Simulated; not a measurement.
**SrFe2As2**

The computed numbers are results of PBE with spin–orbit coupling (two-component spinors) in a plane-wave PAW code at 420 eV, 8×8×8 k-mesh, Gaussian smearing of 0.05 eV. The datasets are the program's generated set soft_2.

```yaml
crystal:
  lattice:
    - [0.00000, 2.79963, 5.82264]
    - [2.79963, 0.00000, 5.82264]
    - [2.79963, 2.79963, 0.00000]
  atoms:
    - { symbol: Sr, position: [0.00000, 0.00000, 0.00000] }
    - { symbol: Fe, position: [0.75000, 0.75000, 0.75000] }
    - { symbol: Fe, position: [0.25000, 0.25000, 0.25000] }
    - { symbol: As, position: [0.35288, 0.35288, 0.64712] }
    - { symbol: As, position: [0.64712, 0.64712, 0.35288] }
```

The chain of runs began from a cell as deposited in COD, expanded in volume. The relaxation changed the space group from Fmmm to I4/mmm (read at 0.02 Å), so the results may not describe the measured structure. The database's entry of this formula in the relaxed cell's space group, I4/mmm, not the entry of the start, has axes of 3.924 × 3.924 × 12.364 Å and 19.04 Å³/atom (2008), the relaxed one 3.959 × 3.959 × 11.645 Å and 18.26.

Magnetic state: non-magnetic, site spin moments none.

The run above is the reference. The same cell was run again with other input settings; several of them aren't fit for production, so the rows show the settings' effect and aren't properties of the material.

| keys changed | outcome | ΔE (meV/atom) | P (GPa) | gap on the mesh (eV) | cell moment (μB) | largest force component (eV/Å) | SCF iterations | rough core-seconds | new warnings |
| --- | --- | --- | --- | --- | --- | --- | --- | --- | --- |
| none (reference) | converged | 0.0 | 0.0 | metal | 0.00 | 0.001 | – | – | – |

ΔE is the energy with the smearing extrapolated to zero. It is left out where the change alters the Hamiltonian or the spin treatment. The varied runs start from atomic densities (corrected by the program's trained start where that serves), with the default search for lower states unless a row changes it.

Problem. What happens with these changes: scf.n_extra_bands: 8; basis.ecutwfc: 420 → "550 eV"; scf.occupations.method: "gaussian" → "fermi_dirac"; scf.occupations.width: 0.05 → 0.1?

Solution. outcome converged, ΔE (meV/atom) -1.1, P (GPa) 0.1, gap on the mesh (eV) metal, cell moment (μB) 0.00, largest force component (eV/Å) 0.062, SCF iterations 23, rough core-seconds 700.

Problem. What happens with these changes: scf.occupations.method: "gaussian" → "fermi_dirac"; scf.occupations.width: 0.05 → 0.001; hamiltonian.xc: "pbe" → "lda"; scf.mixing.preconditioner: "kerker_dos"?

Solution. outcome converged, P (GPa) -8.0, gap on the mesh (eV) metal, cell moment (μB) 0.08, largest force component (eV/Å) 0.577, SCF iterations 32, rough core-seconds 500.

1 further run (cut off, refused for memory, with changed atoms or starts, or in doubt) is left out.

Of the reference: The starting moments died out; a magnetic state reached from other starts isn't excluded.
